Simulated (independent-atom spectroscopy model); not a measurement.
Ion backscattering of Ta₅GeB₂

Material: Ta₅GeB₂, density 14.604 g/cm³ (from a DFT-relaxed cell). Simulated ion backscattering from a thin film (Rutherford cross sections with L'Ecuyer screening, mean atomic weights, no energy loss or resonances); ideal resolution, and atoms about as light as the ion give no peak.

Conditions: 2 MeV ⁴He ions, scattering angle 160°.

```csv
energy (keV),assignment,relative intensity,kinematic factor,cross section (b/sr)
442,B,0.14,0.2209,0.0261
1615,Ge,3.9,0.8073,1.40
1836,Ta,100.0,0.9178,7.22
```

Q: How do the shares of the listed intensity compare with the atomic fractions?

A: Ta: 96.1 % of the intensity, 62.5 % of the atoms; Ge: 3.7 % of the intensity, 12.5 % of the atoms; B: 0.1 % of the intensity, 25.0 % of the atoms. The Rutherford cross section grows roughly as Z².
